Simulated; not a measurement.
**Time and memory for Li3SbP2O8**

```yaml
crystal:
  lattice:
    - [4.768018, 0.0, 0.0]
    - [0.0, 6.468142, 0.0]
    - [-0.27029, 0.0, 10.588876]
  atoms:
    - { symbol: Li, position: [0.0, 0.0, 0.0] }
    - { symbol: Li, position: [0.0, 0.5, 0.0] }
    - { symbol: Li, position: [0.491522, 0.25, 0.785727] }
    - { symbol: Li, position: [0.5, 0.0, 0.5] }
    - { symbol: Li, position: [0.5, 0.5, 0.5] }
    - { symbol: Li, position: [0.508478, 0.75, 0.214273] }
    - { symbol: Sb, position: [0.985841, 0.75, 0.718258] }
    - { symbol: Sb, position: [0.014159, 0.25, 0.281742] }
    - { symbol: P, position: [0.41382, 0.75, 0.91714] }
    - { symbol: P, position: [0.903093, 0.25, 0.590305] }
    - { symbol: P, position: [0.096907, 0.75, 0.409695] }
    - { symbol: P, position: [0.58618, 0.25, 0.08286] }
    - { symbol: O, position: [0.716118, 0.25, 0.951491] }
    - { symbol: O, position: [0.73629, 0.75, 0.921103] }
    - { symbol: O, position: [0.287487, 0.940526, 0.838634] }
    - { symbol: O, position: [0.287487, 0.559474, 0.838634] }
    - { symbol: O, position: [0.772748, 0.44223, 0.655022] }
    - { symbol: O, position: [0.772748, 0.05777, 0.655022] }
    - { symbol: O, position: [0.222036, 0.25, 0.587272] }
    - { symbol: O, position: [0.241552, 0.75, 0.548552] }
    - { symbol: O, position: [0.758448, 0.25, 0.451448] }
    - { symbol: O, position: [0.777964, 0.75, 0.412728] }
    - { symbol: O, position: [0.227252, 0.94223, 0.344978] }
    - { symbol: O, position: [0.227252, 0.55777, 0.344978] }
    - { symbol: O, position: [0.712513, 0.440526, 0.161366] }
    - { symbol: O, position: [0.712513, 0.059474, 0.161366] }
    - { symbol: O, position: [0.26371, 0.25, 0.078897] }
    - { symbol: O, position: [0.283882, 0.75, 0.048509] }
kpoints:
  mp_grid: { grid: [5, 4, 3] }
scf:
  occupations: { method: fermi_dirac, width: 0.02 }
hamiltonian:
  xc: r2scan
  pseudopotentials: { kind: paw }
output:
  forces: true
  stress: true
  populations: true
  efg:
    quadrupole_moments_barn: { Li: -0.0401, Sb: -0.543, O: -0.02558 }
    contact_densities: true
```

```sh
dft run input.yaml --threads 1 --pin off --max-ram 2560MiB --backend cpu --events-out ev --progress --plain --runs-dir out
```

It runs on 1 thread of Arm Neoverse V1 (aarch64; 8 cores open to the job, memory cap 2.5 GiB, no GPU), a shared host with a load of 0.5 a core.

Q: How much time and memory should be set aside?

A: About 3.4 min of wall time (3.4 min of CPU time) and 1.5 GiB. The run holds 164 valence electrons in 110 bands, about 8299 plane waves a k-point and 24 irreducible k-points, and took 9 SCF iterations. Times on a shared host vary by tens of per cent.
